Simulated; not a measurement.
Bi:
```yaml
crystal:
  lattice:
    - [4.57784, 0.00000, 0.00000]
    - [0.00000, 4.86058, 0.00000]
    - [0.00000, 0.00000, 33.00000]
  atoms:
    - { symbol: Bi, position: [0.00000, 0.02149, 0.55300] }
    - { symbol: Bi, position: [0.50000, 0.52149, 0.44700] }
    - { symbol: Bi, position: [0.50000, 0.59837, 0.53804] }
    - { symbol: Bi, position: [0.00000, 0.09837, 0.46196] }
```
Free-standing layer in the xy plane with vacuum along z and no interaction between images.

In-plane strain on the PBE-relaxed layer, atoms relaxed; the unnamed program at the PBE level (PAW). Strained cells keep their symmetry and size, so buckling under compression is not allowed; words on stability below refer to the unstrained layer.

```
strain x / y (%)  ΔE (meV/atom)  tension xx (N/m)  tension yy (N/m)  thickness (Å)
----------------  -------------  ----------------  ----------------  -------------
-2 / -2                     5.4             -1.03             -0.61           3.63
-1 / 0                        …                 …                 …              …
0 / -1                        …                 …                 …              …
0 / 0                       0.0              0.00              0.00           3.50
0 / 1                       0.3              0.10              0.16           3.46
1 / 0                       0.6              0.37              0.10           3.47
2 / 2                       4.9              0.88              0.47           3.37
```

Task: What belongs in the gaps?

Result: 
- -1 / 0, ΔE (meV/atom): 0.7
- -1 / 0, tension xx (N/m): -0.39
- -1 / 0, tension yy (N/m): -0.10
- -1 / 0, thickness (Å): 3.53
- 0 / -1, ΔE (meV/atom): 0.3
- 0 / -1, tension xx (N/m): -0.11
- 0 / -1, tension yy (N/m): -0.18
- 0 / -1, thickness (Å): 3.53

Space group Pmn2_1 (polar puckered (GeS)-type). The layer was typed in or built on a layer type; whether it exists free-standing was not checked. The cell was relaxed with PBE under the symmetry of its start; its stability against distortions is not shown here. Scalar-relativistic: spin–orbit coupling is off unless named, which matters more the heavier the elements.

Potentials: the later of the program's two PAW sets.
